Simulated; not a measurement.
According to the unnamed program at the PBE level (PAW), HfTc in the CsCl type structure (Pm-3m) relaxes to a = 3.267 Å. Against the elements it lies at -438 meV/atom, with no fitted shifts.

Electronic character: metallic (no gap).

The workflow started from a Materials Project entry (that database holds measured and hypothetical structures alike); the Crystallography Open Database files this formula in space group No. 221, but the cells were not matched. Its standing as an ambient phase is unchecked. The PBE relaxation kept the symmetry of its start; whether a distortion lowers the energy is not shown. No spin polarisation was allowed. The references are the lowest solids computed at this level, not always the standard phases. Spin–orbit coupling is left out wherever it is not named.

Potentials: the later of the program's two PAW sets.
